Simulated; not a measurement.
SiO₂ (space group P4_32_12)

```yaml
crystal:
  lattice:
    - [5.03022, 0.00000, 0.00000]
    - [0.00000, 5.03022, 0.00000]
    - [0.00000, 0.00000, 7.01275]
  atoms:
    - { symbol: Si, position: [0.20224, 0.20224, 0.00000] }
    - { symbol: Si, position: [0.29776, 0.70224, 0.75000] }
    - { symbol: Si, position: [0.79776, 0.79776, 0.50000] }
    - { symbol: Si, position: [0.70224, 0.29776, 0.25000] }
    - { symbol: O, position: [0.60125, 0.73971, 0.67800] }
    - { symbol: O, position: [0.76029, 0.10125, 0.42800] }
    - { symbol: O, position: [0.39875, 0.26029, 0.17800] }
    - { symbol: O, position: [0.23971, 0.89875, 0.92800] }
    - { symbol: O, position: [0.10125, 0.76029, 0.57200] }
    - { symbol: O, position: [0.26029, 0.39875, 0.82200] }
    - { symbol: O, position: [0.89875, 0.23971, 0.07200] }
    - { symbol: O, position: [0.73971, 0.60125, 0.32200] }
```

This relaxed cell (volume V₀) is scaled evenly in all directions, its shape held. The atoms relax within the cell's symmetry.

Calculation: PBEsol (plane waves to 420 eV, PAW, scalar-relativistic). k mesh 5×5×4 (Γ-centred), Fermi-Dirac smearing 0.05 eV. Energies are smeared free energies. Compression counts positive. With the shape held, the modulus is that of even scaling; a crystal free to change shape is softer. SiO2 was relaxed with its symmetry unable to fall. ΔE is measured from the relaxed starting cell.

```csv
V (Å³/atom),ΔE (meV/atom)
12.421,21.0
12.815,13.8
13.210,8.4
13.604,4.5
13.998,1.9
14.393,0.5
14.787,0.0
15.181,0.4
15.576,1.6
15.970,3.6
16.364,withheld
16.759,9.6
17.153,13.7
```

Q: Fit a third-order Birch-Murnaghan form (E₀, V₀, B₀, B₀′ free) to the given rows and predict ΔE at V = 16.364.

A: Least squares on the 12 given rows: ΔE = E₀ + (9V₀B₀/16)·y²·[2 + (B₀′ − 4)y], y = (V₀/V)^(2/3) − 1, with V₀ = 14.781 Å³/atom, B₀ = 14.16 GPa (160.2 GPa = 1 eV/Å³; the term in eV is multiplied by 1000), B₀′ = 3.11, E₀ = -0.09 meV/atom; root-mean-square residual 0.09 meV/atom. At 16.364 the fit gives 6.4 meV/atom; the calculation gives 6.2 meV/atom, so the interpolation is off by 0.2 (+3.2 %). For the pressure the fit gives -1.23 GPa against the computed -1.24 GPa.

(A scan under strain: stresses follow from slopes of the energy per volume, elastic moduli from its curvatures.)
